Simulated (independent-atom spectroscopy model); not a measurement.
# Li₅SnP₃: X-ray fluorescence

Material: Li₅SnP₃, density 2.527 g/cm³ (from a DFT-relaxed cell). Calculated with the Sherman equation for a thick sample under monochromatic light: primary fluorescence only, ideal detector. Only a fixed set of main lines is modelled (Kα, Kβ; from Sc Lℓ, Lη, Lα, Lβ1-4,6,15, Lγ1-3; from Gd Mα and Mβ, which are rough), and Siegbahn partners within 80 eV are merged at their weighted mean. Lines under 1 keV or 0.3 % are left out.

Input settings:

```yaml
task: "xrf"
elements: ["Li", "Sn", "P"]
counts: [5, 1, 3]
density: 2.527   # g/cm^3
photon_energy: 12.0   # keV
incidence_angle: 45   # deg
take_off_angle: 45   # deg
```

Conditions: 12 keV photons, incidence 45°, take-off 45° from the surface.

```
energy (keV)  assignment  relative intensity  depth (μm)
       2.010     P Kα1,2                26.5         2.9
       2.136     P Kβ1,3                 1.4         3.4
       3.045       Sn Lℓ                 2.8         3.8
       3.272       Sn Lη                 1.2         4.5
       3.443    Sn Lα1,2               100.0         5.0
       3.663      Sn Lβ1                56.6         5.8
       3.734    Sn Lβ3,4                36.5         6.1
       3.792      Sn Lβ6                0.95         6.3
       3.905   Sn Lβ2,15                15.9         6.8
       4.132      Sn Lγ1                 5.1         4.3
       4.376    Sn Lγ2,3                 4.7         4.0
```

The depth is the 1/e sampling depth of each line in this geometry.

Task: How do the shares of the listed intensity compare with the atomic fractions?

Result: Sn: 88.9 % of the intensity, 11.1 % of the atoms; P: 11.1 % of the intensity, 33.3 % of the atoms. Excitation, fluorescence yield and absorption in the matrix differ from line to line. No peak is listed for Li (not excited, outside the range or under the cut).
